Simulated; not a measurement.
## Calculated with an electronic-structure code: SnI3, settings compared

input.yaml:

```yaml
crystal:
  lattice:
    - [5.268059, 0.0, 0.0]
    - [0.0, 5.268059, 0.0]
    - [0.0, 0.0, 5.268059]
  atoms:
    - { symbol: Sn, position: [0.0, 0.0, 0.0] }
    - { symbol: I, position: [0.0, 0.5, 0.5] }
    - { symbol: I, position: [0.5, 0.0, 0.5] }
    - { symbol: I, position: [0.5, 0.5, 0.0] }
  symmetry: { tolerance: 0.0003 }
kpoints:
  mp_grid: { grid: [4, 4, 4], shift: [0, 0, 0] }
magnetization:
  spin_polarized: false
scf:
  occupations: { method: fermi_dirac, width: 0.1365 }
hamiltonian:
  pseudopotentials: { kind: paw }
  xc: pbe
basis:
  ecutwfc: 420
output:
  forces: true
  stress: true
  eigenvalues: true
relax:
  max_steps: 40
  cell: {}
```

Run with:

```bash
dft run input.yaml --threads 1 --pin off --max-ram 2560MiB --backend cpu --events-out ev --progress --plain --runs-dir out
```

Origin of the cell: a known structure type with other elements, at an estimated volume, so it need not be a known compound.

Output of this run (shortened):

```
band count auto-derived: 40 (N_el = 65.0; filled up to band 33; 39 by the electrons, moments and atoms)
Pseudopotentials: kind: paw
Pseudopotential: Sn, paw, valence charge 14, recommended cutoff 420 eV (normal), Sn.paw
Pseudopotential: I, paw, valence charge 17, recommended cutoff 420 eV (normal), I.paw
Functional definition: PBE
  exchange = pbe_x(kappa = kappa, mu = beta*pi^2/3)
  correlation = pbe_c(beta = beta)
Crystal: 4 atoms, lattice volume = 146.202 Å³
Basis set: ecut = 420 eV, 2897 PW (Γ), exchange–correlation on 72×72×72 points (8 copies of the dense FFT grid, shifted against one another)
Bands: 40, of which v1, the nominal top of the filled ones, is band 33 counted from 1 (32 counted from 0)
Symmetry: 48 space group operations
Space group: Pm-3m (ITA 221), of the structure as read, at distance tolerance 1.6e-3 Å
[… 5 lines left out …]
Initial density: superposition of atomic densities (neutral atoms: chi_scale 0, normalization atom), corrected by the library's trained network
Functional: x = pbe(κ = 0.804, μ = 0.219515), c = pbe(β = 0.066725)
SCF iter   1: F=—  HF=-28562.539976 eV  Δρ=1.81e-3  dr2=1.88e-2
SCF iter   2: F=—  HF=-28562.535845 eV  Δρ=1.01e-3  dr2=6.49e-3
SCF iter   3: F=—  HF=-28562.534551 eV  Δρ=4.22e-4  dr2=7.79e-4
SCF iter   4: F=—  HF=-28562.534321 eV  Δρ=1.84e-4  dr2=7.62e-5
SCF iter   5: F=—  HF=-28562.534265 eV  Δρ=8.31e-5  dr2=1.82e-5
SCF iter   6: F=—  HF=-28562.534258 eV  Δρ=2.10e-5  dr2=1.26e-6
SCF iter   7: F=—  HF=-28562.534258 eV  Δρ=1.15e-5  dr2=2.29e-7
SCF iter   8: F=-28562.534258 eV  HF=-28562.534258 eV  Δρ=3.44e-6  dr2=2.46e-8
relax step   1: F+E_penalty+E_count = -28562.534258 eV  Δ(F+E_penalty+E_count) = +0.000e0 eV  max|allowed force component| = 0.0 eV/Å  Δτ_max = 0.0000 Å  P = -0.597 GPa  Ω = 146.202 Å³  (8 SC […]
relax step   2: F+E_penalty+E_count = -28562.540901 eV  Δ(F+E_penalty+E_count) = -6.643e-3 eV  max|allowed force component| = 0.0 eV/Å  Δτ_max = 0.0000 Å  P = -0.224 GPa  Ω = 143.741 Å³  ener […]
relax step   3: F+E_penalty+E_count = -28562.542041 eV  Δ(F+E_penalty+E_count) = -1.139e-3 eV  max|allowed force component| = 0.0 eV/Å  Δτ_max = 0.0000 Å  P = +0.012 GPa  Ω = 142.299 Å³  ener […]
relax step   4: F+E_penalty+E_count = -28562.541569 eV  Δ(F+E_penalty+E_count) = +4.711e-4 eV  max|allowed force component| = 0.0 eV/Å  Δτ_max = 0.0000 Å  P = +0.013 GPa  Ω = 142.299 Å³  stress off target by 1.25e-2 GPa […]
SCF 4 converged in 7 iterations: F = -28562.541569 eV  dr2 = 3.00e-12
basis re-selected at this cell: Δ(F+E_penalty+E_count) = +4.711e-4 eV, ΔP = +0.001 GPa vs the last step (what re-selecting the basis moved, of the pressure what is left beyond the Pulay corre […]
SCF converged after 7 iterations
Free energy (F): -28562.541569 eV
Harris-Foulkes:  -28562.541569 eV  (|F-HF|=7.28e-12)
Internal energy: -28562.298167 eV  (E = F + TS)
E sigma→0 (E₀):  -28562.419868 eV
Entropy (-TS):   -0.243402 eV (-60.851 meV/atom)
Fermi energy:    7.421117 eV
--- Per-component energies (eV) ---
  E_band       = -1199.077633
  E_kinetic    = 748.103600
  E_local      = -6352.064367  (includes V_loc(G=0)·N_el)
  E_nonlocal   = -308.435119
  E_hartree    = 3391.896963
  E_xc         = -765.684719
  E_vxc        = -479.742827  (∫ρ·V_xc dr)
  E_paw        = -18576.602571  (= ΣΔE_a)
  E_vpaw       = -1590.732753  (= ΣTr[D̂ρ^β])
  E_aug_tail   = -0.000052  (compensation charges beyond the density's cutoff)
  E_ewald      = -6699.511903
  E_smearing   = -0.243402  (= −TS)
  Σ components = -28562.541569   (vs F -28562.541569, Δ=0.00e0)
--- Forces (eV/Å), atoms counted from 1 ---
  atom   1  Sn    -0.000000    -0.000000    -0.000000
  atom   2  I      0.000000     0.000000    -0.000000
  atom   3  I     -0.000000    -0.000000     0.000000
  atom   4  I      0.000000     0.000000     0.000000
  max |Σ_I F_I| component: 0.0 eV/Å
--- Stress (GPa, compression-positive) ---
        0.012525       0.000000      -0.000000
        0.000000       0.012525      -0.000000
       -0.000000      -0.000000       0.012525
  P = ⅓ Tr σ = 0.0125 GPa (0.125 kbar)
--- Relaxed structure (3 steps of the walk, 3 accepted, 1 SCFs on fresh bases) ---
  F+E_penalty+E_count = -28562.541569 eV   max|allowed force component| = 0.0 eV/Å   (the final SCF, on the basis selected at the relaxed cell)
  cell:  # Å, volume = 142.2994 Å³
    - [5.220768, 0.0, 0.0]
    - [0.0, 5.220768, 0.0]
    - [0.0, 0.0, 5.220768]
  atoms:
    - { symbol: Sn, position: [0.0, 0.0, 0.0] }
    - { symbol: I, position: [0.0, 0.5, 0.5] }
    - { symbol: I, position: [0.5, 0.0, 0.5] }
    - { symbol: I, position: [0.5, 0.5, 0.0] }
```

The same input was run again with these changes:

1. `scf.mixing.preconditioner` default → kerker; `scf.occupations.method` fermi_dirac → cold; `scf.occupations.width` 0.1365 → 0.3; `basis.ecutwfc` 420 → "600 eV"
2. `hamiltonian.pseudopotentials` { kind: paw } → { kind: paw, source: jth }; `hamiltonian.xc` pbe → hse06
3. `basis.ecutrho_ratio` default → 4
4. `magnetization` { spin_polarized: false } → default; `crystal.atoms[0].spin` default → 2.0; `scf.max_iter` default → 100; typed moments: Sn1 2

| run | end | SCF iterations | volume (Å³/atom) | max force component (eV/Å) | moment (μB) | ΔE(σ→0) (meV/atom) |
| --- | --- | --- | --- | --- | --- | --- |
| base | converged | 27 | 35.57 | 0.000 | – | 0 |
| 1 | converged | 26 | 35.29 | 0.000 | – | 4.59 |
| 2 | converged | 84 | 34.40 | 0.000 | – | – |
| 3 | converged | 27 | 35.57 | 0.000 | – | 0.00 |
| 4 | input refused | 0 | – | – | – | – |

Energies are compared only where functional, datasets, charge and starting cell are the same.


Caveats of the base run: no moments, though an odd count or open d shells may carry them; no spin-orbit coupling, though heavy elements are present; the k mesh is coarse if the cell is a metal; the relaxation held the start's symmetry, so the end may be a saddle point.

Run 1: wide smearing.
Run 2: the cutoff lies below the datasets' advice.

Time of the base run: 9.7 s on 1 thread of Intel(R) Xeon(R) 6975P-C (Granite Rapids) (shared host), peak memory 0.46 GiB, from the program's own first density.
